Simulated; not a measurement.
Values for one crystal, relaxed and computed with r²SCAN (plane waves, PAW); other levels are named.

Volume per atom: 14.20 Å³
Band gap: 0.96 eV (direct)
Valence-band maximum: at Γ
Conduction-band minimum: at Γ

Question: Which of these materials gives this?
A. CsBr, CsCl type
B. SmOF, R-3m (Sm on 6c, O on 6c, F on 6c)
C. PbS, zinc blende
D. ZrO2, CdI2 type

Answer: B, SmOF, R-3m (Sm on 6c, O on 6c, F on 6c)

The first step of the workflow began from a Materials Project structure, measured or hypothetical; the Crystallography Open Database copy checked does not list it. Its standing as an ambient phase is unchecked. The r²SCAN relaxation kept the symmetry of its start; its stability against distortions is not shown here. The final state is ferromagnetic, chosen from 2 collinear starts compared on coarse meshes (ties went to the first, and starts can fall back to one state), not a proven ground state. Caveat: open 4f shells can settle in a state that is not the lowest. Other orbital occupations within this spin state were not tried. No Hubbard U is applied. Scalar-relativistic: spin–orbit coupling is off unless named, which matters more the heavier the elements.

Potentials: the later of the program's two PAW sets.
